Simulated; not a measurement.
**Property card for Si$_{2}$Ni**

Si2Ni:
```cif
data_NiSi2
_chemical_formula_sum 'Si2 Ni1'
_space_group_name_H-M_alt 'P 1'
_space_group_IT_number 1
_cell_length_a 3.81008
_cell_length_b 3.81008
_cell_length_c 3.81008
_cell_angle_alpha 60.000
_cell_angle_beta 60.000
_cell_angle_gamma 60.000
loop_
_space_group_symop_operation_xyz
  'x, y, z'
loop_
_atom_site_label
_atom_site_type_symbol
_atom_site_fract_x
_atom_site_fract_y
_atom_site_fract_z
_atom_site_occupancy
Si1 Si 0.25000 0.25000 0.25000 1
Si2 Si 0.75000 0.75000 0.75000 1
Ni1 Ni 0.00000 0.00000 0.00000 1
```

Space group Fm-3m (No. 225), fluorite or antifluorite type; conventional cell a = b = c = 5.388 Å, α = β = γ = 90.00°.

Method: DFT-PBEsol with PAW potentials. Geometry: relaxed at this level of theory. Other levels are named where they apply.

### Cell and energy

* **Volume per atom**: 13.04 Å³
* **Density**: 4.88 g/cm³
* **Formation energy from the elements (no fitted shifts)**: -0.45 eV/atom

### Electronic structure

- Electronic character: metallic (no gap)
- Density of states at the Fermi level: 0.29 states/eV per atom (mean over ±0.08 eV)

### Mechanics

- Bulk modulus (Birch–Murnaghan fit): 159 GPa
- Pressure derivative B′: 4.9
- Elastic constants (relaxed ions, GPa): C11 = 199, C12 = 141, C44 = 80.0
- Mechanical stability: stable (all eigenvalues of C positive)
- Hill bulk and shear moduli: 160 and 53.3 GPa
- Young's modulus: 144 GPa
- Poisson's ratio: 0.35
- Debye temperature from the elastic constants: 470 K

### Phonons

- Highest zone-centre frequency: 329 cm⁻¹
- Zone-centre stability: no imaginary mode at Γ

The cell was relaxed with PBEsol under the symmetry of its start. The run is not spin-polarised. As this level gives no gap, shear constants depend on the k-mesh and smearing (Fermi–Dirac, 0.1 eV here). As this level gives no gap, phonon frequencies hold no LO–TO term and depend on the k-mesh and smearing (Fermi–Dirac, 0.1 eV here). The references are the lowest solids computed at this level, not always the standard phases.

Potentials: the earlier of the program's two PAW sets. The files were generated under PBE; for other functionals the program regenerates the frozen cores, and for LDA and PBEsol the local potential too.
